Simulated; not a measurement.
For a tunnel junction or a leaky gate film, the slowest evanescent state at the electrodes' Fermi level sets the resistance.

The yardstick is α-quartz SiO2. The Fermi level is put at mid-gap. Of the planes computed for each crystal, the one with the slowest decay is listed. Wanted: the thickness for 6 decades of attenuation, and how many decades a 1.0 nm film gains over the reference.

Levels of theory (unnamed code with an older set of its potentials): plane, in the cell as filed, gap, decay constant k, slowest state: r²SCAN, complex band structure, on cells taken as filed or relaxed beforehand.

Not checked to be the ambient phase: Cs2PdCl4 (P4/mmm, tP7); Sr2ZnMoO6 (Fm-3m, cF40); K2PtCl4 (P4/mmm, tP7). Cells under pressure at the level used (negative: too large): Sr2ZnMoO6 (Fm-3m, cF40) −7 GPa. Spin–orbit coupling is left out unless named; no shift is given for Cs2PdCl4 (P4/mmm, tP7), Sr2ZnMoO6 (Fm-3m, cF40), K2PtCl4 (P4/mmm, tP7).

Model: decades per nm = 2k × 10 Å/ln 10 = 8.686 k; thickness = 6/(decades per nm); extra decades of a 1.0 nm film = 1.0 × (row − reference).

| crystal | plane, in the cell as filed | gap on the mesh (eV) | k at mid-gap (1/Å) | planes computed | slowest state | decades per nm | thickness (nm) | decades beyond the reference |
|---|---|---|---|---|---|---|---|---|
| Cs2PdCl4 (P4/mmm, tP7) | (100) | 2.01 | 0.399 | 1 | off Γ | 1.906 | 3.15 | −2.4 |
| Sr2ZnMoO6 (Fm-3m, cF40) | (110) | 2.32 | 0.281 | 3 | off Γ | 2.441 | 2.46 | −1.9 |
| α-quartz SiO2, reference | (111) | 6.61 | 0.496 | 2 | at Γ | 4.308 | 1.39 | 0.0 |
| K2PtCl4 (P4/mmm, tP7) | (110) | 2.16 | 0.362 | 2 | at Γ | 3.144 | 1.91 | −1.2 |

### Question
A slip was made in one value of «decades per nm» and carried on. Locate it and redo the row.

### Answer
The row of Cs2PdCl4 (P4/mmm, tP7) shows 1.906. From its own inputs, decades per nm: 8.686 × 0.399 = 3.466. Carried on: thickness: 6/3.466 = 1.73 nm; decades beyond the reference: 1.0 × (3.466 − 4.308) = −0.8. The other rows agree with the rules.

With the correction: In order of decades per nm, highest first: α-quartz SiO2 (4.308 ± 0.26), Cs2PdCl4 (P4/mmm, tP7) (3.466 ± 0.21), K2PtCl4 (P4/mmm, tP7) (3.144 ± 0.19), Sr2ZnMoO6 (Fm-3m, cF40) (2.441 ± 0.15). The ± follows from allowances picked for this note (decay constant k 6 %), carried to first order and added in quadrature; ≈ joins neighbours closer than their two ± added in quadrature. 0 of the 3 others clearly beat the reference on this figure.

The gaps are the functional's own, as a rule smaller than measured ones, and k shrinks with them; planes not computed could decay more slowly; interface matching and symmetry filtering by the electrodes are not included. Where several phases of a formula are at hand, those over 0.1 eV/atom above the lowest were not drawn (by r²SCAN where it compared them, else by the largest value; a layered or molecular lowest phase counts only with a dispersion term); other phases could lie lower still. Crystals of Pb, Bi, Tl or Hg, those whose gap spin–orbit coupling moves by over 0.3 eV, and those of Te, I or Sb with no such test at hand were not drawn. The rows are a sample and no shortlist: familiar crystals first, some related and some not, whatever their agreement with measurement; tables with many equal figures were not kept. Limits of the draw: gap over 1 eV, no layered crystals, primitive or conventional cells alone; no unfamiliar magnets, and cubic perovskites only if shown or known to be stable. As a rule kept out of such tables: 4f compounds, open-shell compounds run without a Hubbard term, cells found unstable in the tests at hand, cells close to a higher symmetry, and runs set to a pressure or over 12 % in volume from the crystal's fullest run.
